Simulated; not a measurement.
This cell of HfTiO4 (space group P2_12_12) is off equilibrium:

```
CELL_PARAMETERS angstrom
      4.50330     0.00000     0.00000
      0.00000     4.85443     0.00000
      0.00000     0.00000     5.38501
ATOMIC_POSITIONS crystal
  Hf 0.00000 0.00000 0.06527
  Hf 0.50000 0.50000 0.93473
  Ti 0.00000 0.50000 0.44315
  Ti 0.50000 0.00000 0.55685
  O  0.72948 0.17369 0.83017
  O  0.27052 0.82631 0.83017
  O  0.22948 0.32631 0.16983
  O  0.77052 0.67369 0.16983
  O  0.25226 0.30879 0.64651
  O  0.74774 0.69121 0.64651
  O  0.75226 0.19121 0.35349
  O  0.24774 0.80879 0.35349
```

Computed with PBEsol (plane waves to 420 eV, PAW, scalar-relativistic). k mesh 6×5×5 (Γ-centred), Fermi-Dirac smearing 0.05 eV. E stands for the smeared free energy. Stress and pressure are positive under compression. HfTiO4 is run without spin polarisation. HfTiO4 was relaxed with its symmetry unable to fall. Spin-orbit coupling is left out, though Hf is heavy. This structure of HfTiO4 comes from the Materials Project and wasn't matched to a measured cell, so whether it has been observed is unchecked.

**Question.** Give the stress tensor in GPa and the pressure.

**Answer.** 
```
   35.3      0.0      0.0
    0.0     31.6      0.0
    0.0      0.0     27.8
```
The pressure, a third of the trace, is 31.6 GPa.

**Question.** It is the relaxed cell scaled evenly to V/V₀ = 0.880, atoms relaxed where free. What is its energy relative to the relaxed cell?

**Answer.** 124.2 meV/atom.

(Under strain, the slope of the energy per volume gives the stress and its curvature an elastic modulus.)
